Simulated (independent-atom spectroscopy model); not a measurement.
## Li₄Cr₃Fe₃Te₂O₁₆: ion backscattering

Material: Li₄Cr₃Fe₃Te₂O₁₆, density 4.653 g/cm³ (from a DFT-relaxed cell). Simulated ion backscattering from a thin film (Rutherford cross sections with L'Ecuyer screening, mean atomic weights, no energy loss or resonances); ideal resolution, and atoms about as light as the ion give no peak.

Conditions: 1 MeV ⁴He ions, scattering angle 150°.

| energy (keV) | assignment | relative intensity | kinematic factor | cross section (b/sr) |
| --- | --- | --- | --- | --- |
| 84 | Li | 0.33 | 0.0844 | 0.0261 |
| 385 | O | 17.2 | 0.3848 | 0.340 |
| 750 | Cr | 32.1 | 0.7498 | 3.37 |
| 765 | Fe | 37.7 | 0.7649 | 3.96 |
| 889 | Te | 100.0 | 0.8895 | 15.8 |

Question: How do the shares of the listed intensity compare with the atomic fractions?

Answer: Te: 53.4 % of the intensity, 7.1 % of the atoms; Fe: 20.1 % of the intensity, 10.7 % of the atoms; Cr: 17.1 % of the intensity, 10.7 % of the atoms; O: 9.2 % of the intensity, 57.1 % of the atoms; Li: 0.2 % of the intensity, 14.3 % of the atoms. The Rutherford cross section grows roughly as Z².
